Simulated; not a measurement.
Given:

Gd:
```
CELL_PARAMETERS angstrom
      3.26676     0.00000     0.00000
      0.00000     3.26676     0.00000
      0.00000     0.00000     3.26676
ATOMIC_POSITIONS crystal
  Gd 0.00000 0.00000 0.00000
```
Starting moments (μB, in the order of the atoms Gd): 7.9.

This is the PBE-relaxed structure.

Problem. All from plane-wave PAW PBE, unless another level is named. Give the bulk modulus (Birch–Murnaghan fit).

Solution. 25.9 GPa.

Problem. What about the elastic constants (relaxed ions, GPa)?

Solution. C11 = 69.0, C12 = 3.6, C44 = -18.7.

Space group Pm-3m (simple cubic). A made-up cell: these elements were put on the sites of a structure type; neither database checked (COD, Materials Project) lists it. It is not the phase usual at ambient conditions (space group No. 194). The cell was relaxed with PBE under the symmetry of its start. At this level the phase is mechanically unstable. Spin order of the final state: ferromagnetic, chosen from 3 collinear starts compared on coarse meshes (ties went to the first, and starts can fall back to one state), not a proven ground state. The 4f shell is in the valence, and the state reached may lie above the lowest one. No Hubbard U is applied. As this level gives no gap, shear constants depend on the k-mesh and smearing (Fermi–Dirac, 0.1 eV here). Scalar-relativistic: spin–orbit coupling is off unless named, which matters more the heavier the elements.

Potentials: the later of the program's two PAW sets.
